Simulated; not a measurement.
Values for one crystal, relaxed and computed with PBEsol in a plane-wave PAW code; other levels are named.

```yaml
volume_per_atom: 14.35 Å³
electronic_character: metallic (no gap)
Pressure derivative B′: 4.7
mechanical_stability: unstable (C has a negative eigenvalue)
Elastic constants (relaxed ions, GPa): C11 = 15.7, C12 = 568, C44 = 260
Bulk modulus (Birch–Murnaghan fit): 384 GPa
Density of states at the Fermi level: 1.3 states/eV per atom (mean over ±0.08 eV)
```

Problem. Which compound is it?
A) Ni, bcc (W type)
B) Os, bcc (W type)
C) Zr, bcc (W type)
D) V, bcc (W type)

Solution. B, Os, bcc (W type)

Space group Im-3m (bcc (W type)). The start of the workflow was typed in or built on a structure type; neither database checked (COD, Materials Project) lists it. It is not the phase usual at ambient conditions (space group No. 194). The PBEsol relaxation kept the symmetry of its start. No spin polarisation was allowed. As this level gives no gap, shear constants depend on the k-mesh and smearing (Fermi–Dirac, 0.1 eV here). Spin–orbit coupling is left out wherever it is not named.

Potentials: the earlier of the program's two PAW sets. The files were generated under PBE; for other functionals the program regenerates the frozen cores, and for LDA and PBEsol the local potential too.
